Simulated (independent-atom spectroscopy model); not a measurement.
Calculated for a thin film: kinematic factor at the mean atomic weight, Rutherford cross section in the laboratory frame with L'Ecuyer screening, area = atoms × cross section. Energy loss, isotope splitting and nuclear resonances are left out, resolution is ideal, and atoms about as light as the ion give no peak. Conditions: 1 MeV ⁴He ions, scattering angle 165°.

Q: Every element of the compound shows at least one peak. Which elements are present, and in what ratio?

```
energy (keV)  relative intensity
         366                 5.0
         674                34.3
         754                58.4
         819               100.0
```

In this model the signal per atom, relative to the largest, is 0.0496 for the peak at 366, 0.343 for the peak at 674, 0.584 for the peak at 754, 1.00 for the peak at 819.

A: CaFeSeO. Assignments: 366 O, 674 Ca, 754 Fe, 819 Se. Intensity over signal per atom gives O 5.0/0.0496 ≈ 100, Ca 34.3/0.343 ≈ 100, Fe 58.4/0.584 ≈ 100, Se 100.0/1.00 ≈ 100, in the ratio 1 : 1 : 1 : 1.
